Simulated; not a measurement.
**Stress against strain in TiHg**

```yaml
crystal:
  lattice:
    - [3.00900, 0.00000, 0.00000]
    - [0.00000, 3.00900, 0.00000]
    - [0.00000, 0.00000, 4.04100]
  atoms:
    - { symbol: Ti, position: [0.50000, 0.50000, 0.50000] }
    - { symbol: Hg, position: [0.00000, 0.00000, 0.00000] }
```

Atom numbers follow the list: Ti1, Hg2.

The geometry is COD entry 1522697, unchecked; take it as a test cell.

Spin–orbit coupling is left out, though it moves levels of the heavy atoms by tenths of an eV or more.

These are results of DFT, LDA, all-electron LAPW, scalar-relativistic, not measurements.

Sampling and basis: a Γ-centred 14×14×10 k mesh, Fermi–Dirac smearing of 0.08 eV, basis error target 1 meV/atom, no spin polarisation.

The strain is applied along the Cartesian axes of the cell as listed (the other components stay zero). Fractional coordinates are held (clamped ions).

σ is the change of stress from the unstrained cell, whose pressure is -6.65 GPa (positive in compression); in σ tension is positive, so slopes are stress–strain coefficients at that pressure. In a metal the k mesh adds noise.

Only quantities that a quadratic follows smoothly over the whole series are listed; rougher ones are left out.

| εzz | σzz (GPa) | σxx (GPa) |
| --- | --- | --- |
| -0.0200 | -3.02 | -1.95 |
| 0.0000 | 0.00 | 0.00 |
| 0.0100 | 1.41 | 0.85 |
| 0.0200 | 2.75 | 1.63 |

Task: Fit the series and read off the stiffness at zero strain.

Result: Least-squares fits y = p0 + p1 x + p2 x² to the rows give σzz (GPa): p1 = 144, p2 = -340; σxx (GPa): p1 = 89.5, p2 = -400. So C33 = 144 GPa and C13 = 89 GPa, for these axes.

Task: One run, at εzz = -0.0100, is withheld. Predict its row.

Result: The fits give -1.48, -0.94; the run gave -1.48, -0.93.

Run times: 5 timed runs behind this (inputs of 2 atoms) took 34 to 40 s of wall time each (median 35 s), on one thread of Intel Xeon 6975P-C (Granite Rapids). Launch command: `dft run input.yaml --threads 1 --pin off --max-ram 3072MiB --backend cpu --events-out ev --progress --plain --runs-dir out`. The hosts were shared, and the program was a development build.
